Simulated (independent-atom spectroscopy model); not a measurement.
X-ray reflectivity of Sn / MgO

Model calculation of the specular X-ray reflectivity by Parratt recursion with Névot-Croce roughness and Henke factors; no beam divergence or background; θ is the grazing angle of incidence, not 2θ. Photon energy 17479.3 eV; layers from the top.

```
layer  density (g/cm³)  thickness (nm)  roughness of its top (nm)
   Sn             7.08            8.07                       0.42
  MgO             3.58       substrate                       0.67
```

(θ (°), log₁₀ R): (0.100, -0.02), (0.150, -0.31), (0.200, -0.87), (0.250, -1.70), (0.300, -2.61), (0.350, -2.51), (0.400, -2.56), (0.450, -2.90), (0.500, -3.46), (0.550, -3.73), (0.600, -3.62), (0.650, -3.70), (0.700, -4.00), (0.750, -4.39), (0.800, -4.54), (0.850, -4.53), (0.900, -4.64), (0.950, -4.88), (1.000, -5.16), (1.050, -5.30), (1.100, -5.37), (1.150, -5.50), (1.200, -5.70), (1.250, -5.92), (1.300, -6.07), (1.350, -6.19), (1.400, -6.34), (1.450, -6.53), (1.500, -6.72), (1.550, -6.88), (1.600, -7.04), (1.650, -7.20), (1.700, -7.39), (1.750, -7.57), (1.800, -7.75), (1.850, -7.92), (1.900, -8.11), (1.950, -8.30), (2.000, -8.49), (2.050, -8.68), (2.100, -8.87)

The reflectivity stays below one half from 0.15° on. Away from its ends the grid shows 2 minima deeper than 0.02 in log₁₀ R, and log₁₀ R is -8.9 at 2.1°.
